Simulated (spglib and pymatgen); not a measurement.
```yaml
crystal:
  lattice:
    - [0.00000, 2.01248, 2.01248]
    - [2.01248, 0.00000, 2.01248]
    - [2.01248, 2.01248, 0.00000]
  atoms:
    - { symbol: H, position: [0.50000, 0.50000, 0.50000] }
    - { symbol: Rh, position: [0.00000, 0.00000, 0.00000] }
```

**Question.** Write the same structure as an XYZ file.

**Answer.** 
```xyz
2
Lattice="0.0000 2.0125 2.0125 2.0125 0.0000 2.0125 2.0125 2.0125 0.0000" Properties=species:S:1:pos:R:3 pbc="T T T"
H      2.0125     2.0125     2.0125
Rh     0.0000     0.0000     0.0000
```

Structure: Materials Project mp-24722, relaxed with DFT. By spglib and pymatgen, symprec 0.01 Å.
